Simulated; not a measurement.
Re:
```yaml
crystal:
  lattice:
    - [-1.54270, 1.54270, 1.54270]
    - [1.54270, -1.54270, 1.54270]
    - [1.54270, 1.54270, -1.54270]
  atoms:
    - { symbol: Re, position: [0.00000, 0.00000, 0.00000] }
```

Relaxed with PBEsol. Special points in fractions of this cell's reciprocal vectors: Γ (0.000, 0.000, 0.000); H (0.500, -0.500, 0.500); N (0.000, 0.000, 0.500); P (0.250, 0.250, 0.250).

**Question.** List the band energies nearest the Fermi level at these points for PBEsol with spin–orbit coupling in a plane-wave PAW code.

**Answer.** In eV from the Fermi level; about four levels below and three above (degenerate sets whole), none deeper than 8.9 eV; points with the same levels are listed once.

```json
[
 {"k": "Γ", "below": "-2.96 -2.96 -2.96 -2.96 -2.35 -2.35", "above": "0.85 0.85 0.85 0.85"},
 {"k": "H", "below": "-7.22 -7.22 -7.22 -7.22", "above": "3.38 3.38 3.38 3.38"},
 {"k": "N", "below": "-5.04 -5.04 -0.17 -0.17", "above": "0.64 0.64 1.61 1.61"},
 {"k": "P", "below": "-4.12 -4.12 -4.12 -4.12", "above": "1.76 1.76 1.76 1.76"}
]
```

Space group Im-3m (bcc (W type)). The start of the workflow was typed in or built on a structure type; the Crystallography Open Database copy checked does not list it. It is not the phase usual at ambient conditions (space group No. 194). Symmetry was held in the PBEsol relaxation. At this level the phase is mechanically unstable. The run is not spin-polarised.

Potentials: the earlier of the program's two PAW sets. The files were generated under PBE; for other functionals the program regenerates the frozen cores, and for LDA and PBEsol the local potential too.
